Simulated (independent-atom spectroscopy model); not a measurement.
Calculated: specular X-ray reflectivity by Parratt recursion with Névot-Croce roughness and Henke factors; no beam divergence or background; θ is the grazing angle of incidence, not 2θ. Photon energy 17479.3 eV (λ = 0.7093 Å).

Task: A film of Nb₂O₅ lies on GaAs (density 5.32 g/cm³, roughness 0.92 nm). What thickness, density and surface roughness give this curve?

(θ (°), log₁₀ R): (0.070, -0.01), (0.090, -0.01), (0.110, -0.02), (0.130, -0.05), (0.150, -0.55), (0.170, -1.56), (0.190, -1.59), (0.210, -1.69), (0.230, -2.36), (0.250, -2.29), (0.270, -2.29), (0.290, -2.74), (0.310, -2.94), (0.330, -2.78), (0.350, -3.00), (0.370, -3.42), (0.390, -3.32), (0.410, -3.31), (0.430, -3.63), (0.450, -3.86), (0.470, -3.73), (0.490, -3.83), (0.510, -4.17), (0.530, -4.23), (0.550, -4.16), (0.570, -4.33), (0.590, -4.62), (0.610, -4.61), (0.630, -4.60), (0.650, -4.82), (0.670, -5.03), (0.690, -5.00), (0.710, -5.05), (0.730, -5.28), (0.750, -5.43), (0.770, -5.41), (0.790, -5.51), (0.810, -5.73), (0.830, -5.83), (0.850, -5.84), (0.870, -5.98), (0.890, -6.18), (0.910, -6.25), (0.930, -6.30), (0.950, -6.45), (0.970, -6.62), (0.990, -6.69), (1.010, -6.77), (1.030, -6.93), (1.050, -7.08), (1.070, -7.15), (1.090, -7.26), (1.110, -7.42), (1.130, -7.55), (1.150, -7.63), (1.170, -7.76), (1.190, -7.91), (1.210, -8.04), (1.230, -8.14), (1.250, -8.28)

Result: The curve was made with thickness 26.5 nm, density 4.32 g/cm³ and roughness 0.7 nm. In a fit the fringe spacing fixes the thickness, the fringe contrast the density (the film is lighter than the substrate, whose critical angle can dominate), and the decay at high angle the roughness. Three successive clear minima on this grid, from 0.53° to 0.67°, give λ/(2Δsin θ) ≈ 29 nm without a refraction correction.
